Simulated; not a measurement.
Consider the following.

BePt:
```yaml
crystal:
  lattice:
    - [2.77247, 0.00000, 0.00000]
    - [0.00000, 2.77247, 0.00000]
    - [0.00000, 0.00000, 2.92114]
  atoms:
    - { symbol: Be, position: [0.50000, 0.50000, 0.50000] }
    - { symbol: Pt, position: [0.00000, 0.00000, 0.00000] }
```

This is the PBEsol-relaxed structure.

Problem. All from PBEsol in a plane-wave PAW code, unless another level is named. Estimate the Poisson's ratio of a polycrystal (Hill average).

Solution. 0.32.

Problem. Next, the highest zone-centre frequency?

Solution. 368 cm^-1.

Space group P4/mmm (nearly CsCl type). The cell is a constructed one: a structure type filled with these elements; neither database checked (COD, Materials Project) lists it. Whether it is the stable phase at ambient conditions was not checked. The cell lies within 0.15 Å of space group Pm-3m (CsCl type), but the tetragonal distortion is no remainder of the relaxation: at this level the stress nearly vanishes with c clearly longer than a, and the cell is stable against small strains. The cell was relaxed with PBEsol under the symmetry of its start; whether a distortion lowers the energy is not shown. The run is not spin-polarised. As this level gives no gap, phonon frequencies hold no LO–TO term and depend on the k-mesh and smearing (Fermi–Dirac, 0.1 eV here). Spin–orbit coupling is left out wherever it is not named.

Potentials: the earlier of the program's two PAW sets. The files were generated under PBE; for other functionals the program regenerates the frozen cores, and for LDA and PBEsol the local potential too.
